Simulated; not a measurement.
## Course of a relaxation: CaCd2S3

A trial structure of CaCd2S3 was built thus: species swapped into a database cell of LaMn2Ni3 (P6/mmm, No. 191), with Ca on the La sites, Cd on the Mn sites and S on the Ni sites. The dimensions are guesses.

```yaml
crystal:
  lattice:
    - [6.12978, 0.00000, 0.00000]
    - [-3.06489, 5.30855, 0.00000]
    - [0.00000, 0.00000, 4.71686]
  atoms:
    - { symbol: Ca, position: [0.00000, 0.00000, 0.00000] }
    - { symbol: Cd, position: [0.66667, 0.33333, 0.00000] }
    - { symbol: Cd, position: [0.33333, 0.66667, 0.00000] }
    - { symbol: S, position: [0.00000, 0.50000, 0.50000] }
    - { symbol: S, position: [0.50000, 0.50000, 0.50000] }
    - { symbol: S, position: [0.50000, 0.00000, 0.50000] }
```

The calculation used an electronic-structure code, DFT PBE, scalar-relativistic, plane waves, PAW. Cutoff 420 eV, Gaussian smearing, Γ-centred meshes. Cell and atoms relax on a converged mesh. In metals the finer mesh still leaves noise of several meV/atom or more. The steps can't lower the symmetry of their start. No spin polarisation.

Steps on the 6×6×8 mesh (6 atoms, 11 steps). The free energy counts from the last step; the plane-wave basis is renewed at times, which shifts energy and pressure.

```tsv
step	ΔF (meV/atom)	V (Å³/atom)	P (GPa)
1	399.5	25.58	-3.40
2	334.9	24.28	-1.19
3	253.9	23.74	0.24
4	143.9	23.36	1.48
5	50.0	23.05	2.78
6	2.3	24.49	0.03
7	1.0	24.61	-0.05
8	0.8	24.56	0.00
9	0.0	24.56	0.09
10	0.0	24.61	0.01
11	0.0	24.61	0.01
```

The relaxed structure, after a last relaxation on the converged mesh:

```
Ca Cd S
1.0
     6.83716    0.00000    0.00000
    -3.41858    5.92116    0.00000
     0.00000    0.00000    3.64587
Ca Cd S
1 2 3
Direct
  0.00000 0.00000 0.00000
  0.66667 0.33333 0.00000
  0.33333 0.66667 0.00000
  0.00000 0.50000 0.50000
  0.50000 0.50000 0.50000
  0.50000 0.00000 0.50000
```

The symmetry stays P6/mmm (No. 191). The volume per atom shrinks by 3.8 %, from 25.6 to 24.6 Å³. The shortest distance goes from 2.95 Å (Cd–S) to 2.69 Å (Cd–S). The ratio c/a of the conventional cell changes by a factor of 0.69. Ca is surrounded by 2 Ca at 3.65 Å, 12 S at 3.87 Å and 6 Cd at 3.95 Å; Cd has 6 S at 2.69 Å, 2 Cd at 3.65 Å, 3 Ca at 3.95 Å and 3 Cd at 3.95 Å; S has 4 Cd at 2.69 Å, 4 S at 3.42 Å, 2 S at 3.65 Å and 4 Ca at 3.87 Å.

```
Volume per atom                           : 24.60 Å³
Density                                   : 4.06 g/cm³
Formation energy                          : −0.32 eV/atom
Gap on the 6×6×10 mesh of the 6-atom cell : 0 eV (a metal)
```

Formation energies are uncorrected and refer to the elements' standard structures at the same level.

The last run used Gaussian smearing of 0.10 eV. The reference form of S is held partly by dispersion forces, which this level lacks. Symmetry constrained the relaxation, so the result can be a saddle point. In all, the 3 runs took 4 min on 1 thread of Arm Neoverse V1 (shared host).
